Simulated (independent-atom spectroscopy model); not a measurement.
X-ray reflectivity of NbN / AlN / TiO₂ / Ag / MgO

Simulated: specular X-ray reflectivity by Parratt recursion with Névot-Croce roughness and Henke factors; no beam divergence or background; θ is the grazing angle of incidence, not 2θ. Photon energy 6930.3 eV; layers from the top.

```
layer  density (g/cm³)  thickness (nm)  roughness of its top (nm)
  NbN             8.14            4.03                        0.6
  AlN             2.98            4.21                       0.41
 TiO₂             4.22            5.19                        0.8
   Ag             9.55            2.07                       0.17
  MgO             3.58       substrate                       0.69
```

| θ (°) | log₁₀ R |
| --- | --- |
| 0.1 | -0.01 |
| 0.15 | -0.02 |
| 0.2 | -0.03 |
| 0.25 | -0.05 |
| 0.3 | -0.08 |
| 0.35 | -0.23 |
| 0.4 | -0.85 |
| 0.45 | -1.10 |
| 0.5 | -0.74 |
| 0.55 | -0.72 |
| 0.6 | -0.89 |
| 0.65 | -1.24 |
| 0.7 | -1.80 |
| 0.75 | -1.90 |
| 0.8 | -1.61 |
| 0.85 | -1.51 |
| 0.9 | -1.57 |
| 0.95 | -1.80 |
| 1 | -2.23 |
| 1.05 | -3.13 |
| 1.1 | -3.54 |
| 1.15 | -2.77 |
| 1.2 | -2.59 |
| 1.25 | -2.64 |
| 1.3 | -2.88 |
| 1.35 | -3.22 |
| 1.4 | -3.36 |
| 1.45 | -3.19 |
| 1.5 | -3.09 |
| 1.55 | -3.14 |
| 1.6 | -3.37 |
| 1.65 | -3.89 |
| 1.7 | -5.95 |
| 1.75 | -4.15 |
| 1.8 | -3.62 |
| 1.85 | -3.43 |
| 1.9 | -3.39 |
| 1.95 | -3.47 |
| 2 | -3.67 |
| 2.05 | -4.00 |
| 2.1 | -4.59 |
| 2.15 | -5.95 |
| 2.2 | -5.01 |
| 2.25 | -4.53 |
| 2.3 | -4.36 |
| 2.35 | -4.34 |
| 2.4 | -4.41 |
| 2.45 | -4.55 |
| 2.5 | -4.70 |
| 2.55 | -4.80 |
| 2.6 | -4.85 |
| 2.65 | -4.90 |
| 2.7 | -5.02 |
| 2.75 | -5.24 |
| 2.8 | -5.47 |
| 2.85 | -5.39 |
| 2.9 | -5.10 |
| 2.95 | -4.89 |
| 3 | -4.78 |
| 3.05 | -4.77 |

The reflectivity stays below one half from 0.4° on. Away from its ends the grid shows 7 minima deeper than 0.02 in log₁₀ R, and log₁₀ R is -4.8 at 3.05°.
